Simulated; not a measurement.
FeSi in space group P2_13 (No. 198; Fe on 4a, Si on 4a) at seven volumes, plane-wave PAW r²SCAN, ferromagnetic, atoms relaxed at each in a fixed cubic cell. One row is withheld.

```json
[
 {"V (Å³/atom)": "9.895", "P (GPa)": "26.78"},
 {"V (Å³/atom)": "10.221", "P (GPa)": "16.28"},
 {"V (Å³/atom)": "10.547", "P (GPa)": "7.38"},
 {"V (Å³/atom)": "10.873", "P (GPa)": "0.02"},
 {"V (Å³/atom)": "11.200", "P (GPa)": "-5.98"},
 {"V (Å³/atom)": "11.526", "P (GPa)": "?"},
 {"V (Å³/atom)": "11.852", "P (GPa)": "-14.43"}
]
```

Problem. Fit the shown pressures and predict the withheld one.

Solution. P = (3/2)B₀(x^(7/2) − x^(5/2))[1 + (3/4)(B′ − 4)(x − 1)] with x = (V₀/V)^(2/3). Least squares on the six rows gives V₀ = 10.877 Å³/atom, B₀ = 217 GPa, B′ = 5.75. At V = 11.526, x = 0.9621 and P = -10.64 GPa. The run itself gave -10.92 GPa.

Symmetry was held in the r²SCAN relaxation. The final state is ferromagnetic, chosen from 2 collinear starts compared on coarse meshes (ties went to the first, and starts can fall back to one state), not a proven ground state. Both starts were magnetic (ferromagnetic and antiferromagnetic), and no non-magnetic one was compared. Real FeSi has no magnetic order and is a narrow-gap semiconductor at low temperature, so the fit describes the ferromagnetic r²SCAN state, not the real phase. Other orbital occupations within this spin state were not tried.

Potentials: the later of the program's two PAW sets.
